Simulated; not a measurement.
# Is this CoSi₄ stable against decomposition?

The calculation used DFT PBE, scalar-relativistic, plane waves, PAW. Settings: cutoff 420 eV, Γ-centred meshes spaced at most about 0.3 Å⁻¹, and about 0.25 Å⁻¹ or finer for metals (2π included), Gaussian smearing. No spin polarisation.

Formation energies are uncorrected and refer to the elements' standard structures at the same level.

These are static total energies at zero pressure.

The competitors are the elements and 5 reference phases of this chemical system (from databases or known types: Co2Si, Co3Si, CoSi, CoSi2, CoSi3), relaxed at the same level; other known phases may be missing.

The candidate was reached from: MnGa4 type (Im-3m).

Space group Im-3m (No. 229). a = 5.265 Å, b = 5.265 Å, c = 5.265 Å, α = 90.00°, β = 90.00°, γ = 90.00°
```
atom  site  symmetry       x       y       z
  Co    2a      m-3m  0.0000  0.0000  0.0000
  Si    8c      .-3m  0.2500  0.2500  0.7500
```

The lowest competing mixture at this composition:

```
phase      space group             source  share of atoms  ΔE_f (eV/atom)
   Si                -            element          0.4000         -0.0007
CoSi2  Fm-3m (No. 225)  Materials Project          0.6000          -0.468
```

The lowest database cell of Si (-0.0007) lies slightly below the reference, hence the non-zero entry.

Question: What are the hull's energy here, the candidate's formation energy and its margin?

Answer: The hull lies at -0.281 eV/atom, the weighted sum of the last column. The candidate has 0.112 eV/atom, which is 0.39 eV/atom above it. The candidate matches no cell in the subsets of the Crystallography Open Database and the Materials Project at hand. A phase this far over the hull is unlikely to be made.
